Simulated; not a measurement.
A run. Input:

Input:
```yaml
crystal:
  lattice:
    - [-3.1860105444, 5.5523087626, 2.7962341701]
    - [3.1860105444, -5.5523087626, 2.7962341701]
    - [3.1860105444, 5.5523087626, -2.7962341701]
  atoms:
    - { symbol: Si, position: [0.75, 0.75, 0.0] }
    - { symbol: Si, position: [0.25, 0.25, 0.0] }
    - { symbol: S, position: [0.8962124766, 0.8186093076, 0.7148217842] }
    - { symbol: S, position: [0.1037875234, 0.1813906924, 0.2851782158] }
    - { symbol: S, position: [0.6037875234, 0.3186093076, 0.9223968311] }
    - { symbol: S, position: [0.3962124766, 0.6813906924, 0.077603169] }
kpoints:
  mp_grid: { grid: [7, 7, 7] }
basis: { xc_grid: 2 }
hamiltonian:
  xc: pbe
  pseudopotentials: { kind: paw }
scf:
  occupations: { method: gaussian, width: 0.01 }
relax:
  f_tol: 0.01
  max_steps: 60
  cell: { stress_tol: 0.008 }
output: { eigenvalues: true }
```

Output (shortened):

```
Pseudopotential: Si, paw, valence charge 4
Pseudopotential: S, paw, valence charge 6
Functional definition: PBE
Crystal: 6 atoms, lattice volume = 197.858 Å³
Basis set: ecut = 420 eV, 3889 PW (Γ), exchange–correlation on 96×96×96 points (8 copies of the dense FFT grid, shifted against one another)
Bands: 22, of which v1, the nominal top of the filled ones, is band 16 counted from 1 (15 counted from 0)
Symmetry: 8 space group operations
Space group: Ibam (ITA 72), of the structure as read, at distance tolerance 5.8e-5 Å
k-points: 64 of 343
SCF iter   1: F=—  HF=-4883.954765 eV  |F-HF|=—  |Δ(HF+E_count)|=         —  Δρ=1.25e-3  dr2=3.09e-3  ethr=1.77e-3  ⟨swp⟩=8.2  Hψ=9053  notcnv=0
preconditioner: auto → Resta (q_TF=auto, 2.014 Å⁻¹)
SCF iter   2: F=—  HF=-4883.952164 eV  |F-HF|=—  |Δ(HF+E_count)|=   2.60e-3  Δρ=6.33e-4  dr2=5.19e-4  ethr=9.67e-6  ⟨swp⟩=2.8  Hψ=3131  notcnv=0  defer=102
SCF iter   3: F=—  HF=-4883.952947 eV  |F-HF|=—  |Δ(HF+E_count)|=   7.82e-4  Δρ=2.56e-4  dr2=1.11e-4  ethr=1.62e-6  ⟨swp⟩=2.0  Hψ=2252  notcnv=0  defer=102
SCF iter   4: F=—  HF=-4883.953203 eV  |F-HF|=—  |Δ(HF+E_count)|=   2.56e-4  Δρ=5.63e-5  dr2=1.32e-5  ethr=3.47e-7  ⟨swp⟩=2.2  Hψ=2353  notcnv=0  defer=102
SCF iter   5: F=—  HF=-4883.953202 eV  |F-HF|=—  |Δ(HF+E_count)|=   8.60e-7  Δρ=1.36e-5  dr2=5.85e-7  ethr=4.12e-8  ⟨swp⟩=2.0  Hψ=2013  notcnv=0  defer=102
SCF iter   6: F=-4883.953204 eV  HF=-4883.953204 eV  |F-HF|=5.40e-9  |Δ(HF+E_count)|=   1.21e-6  Δρ=3.13e-6  dr2=3.52e-8  ethr=3.13e-10  ⟨swp⟩=10.5  Hψ=7517  notcnv=0
SCF 1 converged in 6 iterations: F = -4883.953204 eV  dr2 = 3.52e-8
relax step   1: F+E_penalty+E_count = -4883.95320351 eV  Δ(F+E_penalty+E_count) = +0.000e0 eV  max|allowed force component| = 1.382e-3 eV/Å  Δτ_max = 0.0000 Å  P = -0.003 GPa  Ω = 197.858 Å³  (6 SCF iters, dr2 threshold 1.00e-7 eV, accepted)
Crystal: 6 atoms, lattice volume = 197.858 Å³
iter 1 solved again at ethr=1.86e-6 eV; its pass at ethr=3.10e-3 eV (dr2=5.95e-4 eV) is discarded
SCF iter   1: F=—  HF=-4883.953219 eV  |F-HF|=—  |Δ(HF+E_count)|=         —  Δρ=3.19e-6  dr2=3.59e-8  ethr=1.86e-6  ⟨swp⟩=3.3  Hψ=13190  notcnv=0
preconditioner: auto → Resta (q_TF=auto, 2.014 Å⁻¹)
SCF iter   2: F=—  HF=-4883.953204 eV  |F-HF|=—  |Δ(HF+E_count)|=   1.57e-5  Δρ=1.47e-6  dr2=4.71e-9  ethr=1.12e-10  ⟨swp⟩=3.1  Hψ=3014  notcnv=0
SCF iter   3: F=—  HF=-4883.953204 eV  |F-HF|=—  |Δ(HF+E_count)|=   8.68e-9  Δρ=6.69e-7  dr2=1.12e-9  ethr=1.47e-11  ⟨swp⟩=2.1  Hψ=2075  notcnv=0
SCF iter   4: F=—  HF=-4883.953204 eV  |F-HF|=—  |Δ(HF+E_count)|=   3.57e-9  Δρ=1.37e-7  dr2=7.58e-11  ethr=3.50e-12  ⟨swp⟩=2.0  Hψ=2143  notcnv=0
SCF iter   5: F=—  HF=-4883.953204 eV  |F-HF|=—  |Δ(HF+E_count)|=  2.13e-10  Δρ=3.44e-8  dr2=2.70e-12  ethr=1.00e-12  ⟨swp⟩=2.5  Hψ=2057  notcnv=0
SCF iter   6: F=-4883.953204 eV  HF=-4883.953204 eV  |F-HF|=1.82e-12  |Δ(HF+E_count)|=  5.46e-12  Δρ=3.52e-9  dr2=1.78e-14  ethr=1.00e-12  ⟨swp⟩=5.1  Hψ=5676  notcnv=0
SCF 2 converged in 6 iterations: F = -4883.953204 eV  dr2 = 1.78e-14
relax step   2: F+E_penalty+E_count = -4883.95320353 eV  Δ(F+E_penalty+E_count) = -1.813e-8 eV  max|allowed force component| = 1.338e-3 eV/Å  Δτ_max = 0.0000 Å  P = -0.003 GPa  Ω = 197.858 Å³  stress off target by 5.44e-3 GPa  SCF on the basis re-selected at …
basis re-selected at this cell: Δ(F+E_penalty+E_count) = -1.813e-8 eV, ΔP = +0.000 GPa vs the last step
the relaxation is at rest under the 8 symmetry operations that the run kept from its start: a minimum is not shown …
SCF converged after 6 iterations
Free energy (F): -4883.953204 eV
Harris-Foulkes:  -4883.953204 eV  (|F-HF|=1.82e-12)
Internal energy: -4883.953204 eV  (E = F + TS)
E sigma→0 (E₀):  -4883.953204 eV
Fermi energy:    2.077193 eV
--- Per-component energies (eV) ---
  E_band       = -154.111023
  E_kinetic    = 511.278894
  E_local      = -1238.793070  (includes V_loc(G=0)·N_el)
  E_nonlocal   = 163.549945
  E_hartree    = 438.914477
  E_xc         = -498.923030
  E_vxc        = -443.091585  (∫ρ·V_xc dr)
  E_paw        = -3426.753437  (= ΣΔE_a)
  E_vpaw       = -24.884179  (= ΣTr[D̂ρ^β])
  E_aug_tail   = 0.000018  (compensation charges beyond the density's cutoff)
  E_ewald      = -833.227001
  E_smearing   =  0.000000  (= −TS)
  E_closure    = 0.000000  (closes the sum)
  Σ components = -4883.953204   (vs F -4883.953204, Δ=0.00e0)
  [band-id]    e_kinetic+e_local+e_nonlocal+2·e_hartree+e_vxc+e_vpaw+e_augmentation_tail = -154.111023   (vs E_band -154.111023, Δ=-1.11e-7)
--- Forces (eV/Å), atoms counted from 1 ---
  atom   1  Si     0.00000000     0.00000000     0.00000000
  atom   2  Si     0.00000000     0.00000000     0.00000000
  atom   3  S      0.00133755     0.00122497     0.00000000
  atom   4  S     -0.00133755    -0.00122497     0.00000000
  atom   5  S      0.00133755    -0.00122497     0.00000000
  atom   6  S     -0.00133755     0.00122497     0.00000000
  max |Σ_I F_I| component: 4.34e-19 eV/Å
--- Stress (GPa, compression-positive) ---
       -0.003747       0.000000       0.000000
        0.000000       0.000201       0.000000
        0.000000       0.000000      -0.005437
  P = ⅓ Tr σ = -0.0030 GPa (-0.030 kbar)
--- Band table (eV; the first three rows and the last of 64) ---
  k-point 0: bands = ["-13.7921", "-11.8443", "-11.3056", "-11.2884", "-6.9346", "-5.0561", "-4.0108", "-3.0979", "-3.0448", "-1.9478", "-1.9199", "-1.1511", "-1.0956", "-0.5589", "-0.5174", "0.3962", "4.4114", "4.5113", "4.6926", "5.5842", "6.2018", "6.9589"]…
  k-point 1: bands = ["-13.7877", "-11.8438", "-11.3131", "-11.2940", "-6.9354", "-5.0254", "-4.0077", "-3.0866", "-3.0467", "-1.9460", "-1.9150", "-1.1642", "-1.0576", "-0.6662", "-0.5404", "0.4213", "4.4998", "4.5691", "4.7867", "5.4869", "6.1343", "6.9019"]…
  k-point 2: bands = ["-13.7776", "-11.8427", "-11.3345", "-11.3020", "-6.9372", "-4.9552", "-3.9975", "-3.0814", "-3.0296", "-1.9641", "-1.8751", "-1.1945", "-0.9707", "-0.9154", "-0.5787", "0.4744", "4.4656", "4.9143", "5.0249", "5.2930", "6.0011", "6.8462"]…
  k-point 63: bands = ["-13.7629", "-11.8408", "-11.3581", "-11.3269", "-6.9577", "-4.8432", "-3.8765", "-3.0024", "-2.9845", "-1.8467", "-1.7932", "-1.2448", "-1.1593", "-1.1497", "-0.7295", "0.4709", "3.9641", "4.8610", "5.3483", "5.4276", "5.4461", "6.8465"]
--- Relaxed structure (1 steps of the walk, 1 accepted, 1 SCFs on fresh bases) ---
  F+E_penalty+E_count = -4883.95320353 eV   max|allowed force component| = 1.338e-3 eV/Å   (the final SCF, on the basis selected at the relaxed cell)
  cell:  # Å, volume = 197.8583 Å³
    - [-3.1860105444, 5.5523087626, 2.7962341701]
    - [3.1860105444, -5.5523087626, 2.7962341701]
    - [3.1860105444, 5.5523087626, -2.7962341701]
  atoms:
    - { symbol: Si, position: [0.7499999999999999, 0.7499999999999999, 0.0] }
    - { symbol: Si, position: [0.24999999999999997, 0.24999999999999997, 0.0] }
    - { symbol: S, position: [0.8962124765874999, 0.8186093076124998, 0.7148217842] }
    - { symbol: S, position: [0.10378752341249999, 0.1813906923875, 0.28517821579999997] }
    - { symbol: S, position: [0.6037875234125001, 0.31860930761250006, 0.9223968310250001] }
    - { symbol: S, position: [0.3962124765874999, 0.6813906923874999, 0.077603168975] }
```

Cost: around 28 core-seconds (rough) on shared cores.

The PBE relaxation kept the symmetry of its start. A crystal of weakly bound chains computed without a dispersion correction: the cell and the soft elastic constants depend strongly on that.

Potentials: the later of the program's two PAW sets.

The program is a plane-wave DFT code.
